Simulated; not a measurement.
RuBr₂:
```
CELL_PARAMETERS angstrom
      3.64399     0.00000     0.00000
     -1.82199     3.15578     0.00000
      0.00000     0.00000    33.00000
ATOMIC_POSITIONS crystal
  Br 0.33333 0.66667 0.44727
  Ru 0.00000 0.00000 0.50000
  Br 0.33333 0.66667 0.55273
```
The run is spin-polarised; directions of the spins, atom by atom: ↑ ↑ ↑.
The layer is periodic in x and y and isolated along z.

Relaxed with PBE.

Task: All from the unnamed program at the PBE level (PAW), unless another level is named. Give the electron affinity (Kohn–Sham).

Result: 5.20 eV.

Task: Next, the hole effective mass, in the valley at the M point (0, 1/2, 0) in fractional coordinates?

Result: 1.4 along x, 4.1 along y (mₑ).

Task: Predict the electron effective mass, in the valley at K.

Result: 0.79 mₑ.

Task: Predict the ionisation potential (Kohn–Sham).

Result: 5.45 eV.

Space group P-6m2 (1H MX2-type). The layer was typed in or built on a layer type; whether it exists free-standing was not checked. Symmetry was held in the PBE relaxation; whether a distortion lowers the energy is not shown. The final state is ferromagnetic, chosen from 2 collinear starts compared on coarse meshes (ties went to the first, and starts can fall back to one state), not a proven ground state. No Hubbard U is applied. Spin–orbit coupling is left out wherever it is not named.

Potentials: the later of the program's two PAW sets.

Edges and masses are those of Kohn–Sham bands, whose gap is no quasiparticle gap.
